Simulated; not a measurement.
**Energy against volume for Ge (diamond)**

Ge (diamond), conventional cell a = 5.7001 Å, b = 5.7001 Å, c = 5.7001 Å, α = 90.00°, β = 90.00°, γ = 90.00°. The calculation uses the primitive cell of 2 atoms, to which meshes and values per cell refer.

Equation-of-state scan: isotropic scaling of the cell above, V₀ being its volume. Symmetry pins the atoms to their sites.

These are PBE-D3(BJ) (plane waves to 420 eV, PAW, scalar-relativistic) values and carry that method's errors. k mesh 10×10×10 (Γ-centred), Fermi-Dirac smearing 0.05 eV. The energy includes the smearing's −TS. Stress and pressure are positive under compression. Ge was relaxed with its symmetry unable to fall. The relaxation of Ge began in C2/m and ended in this group. ΔE is measured from the relaxed starting cell.

| V (Å³/cell) | ΔE (eV/atom) | P (GPa) |
|---|---|---|
| 43.52 | 0.018 | 4.6 |
| 44.22 | 0.010 | 3.2 |
| 44.91 | 0.004 | 2.1 |
| 45.61 | 0.001 | 1.0 |
| 46.30 | 0.000 | 0.0 |
| 46.99 | 0.001 | -0.9 |
| 47.69 | 0.004 | -1.7 |
| 48.38 | 0.008 | -2.5 |
| 49.08 | 0.014 | -3.1 |

What the scan shows:

```yaml
pressure_at_the_smallest_volume: 4.6 GPa
energy_cost_of_the_largest_compression: 18 meV/atom
energy_cost_of_the_largest_expansion: 14 meV/atom
Bulk modulus B₀ (third-order Birch-Murnaghan fit): 62.7 GPa
Pressure derivative B₀′ (fit): 5.2
equilibrium_volume_of_the_fit: 23.15 Å³/atom
Pressure for 5 % compression (fit): 3.7 GPa
```

(A scan under strain: stresses follow from slopes of the energy per volume, elastic moduli from its curvatures.)
